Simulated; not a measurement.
Problem. SiC (rock salt, Fm-3m) is relaxed with PBEsol in a plane-wave PAW code. What lattice parameters of the conventional cell result?

Solution. a = 4.033 Å.

Problem. Is it a metal or does it have a gap at this level?

Solution. No gap at this level.

This is a known high-pressure phase of the composition, computed here at zero pressure and temperature. The cell was relaxed with PBEsol under the symmetry of its start; whether a distortion lowers the energy is not shown. Its formation energy is positive at this level, so the cell may be metastable or incomplete.

Potentials: the earlier of the program's two PAW sets. The files were generated under PBE; for other functionals the program regenerates the frozen cores, and for LDA and PBEsol the local potential too.
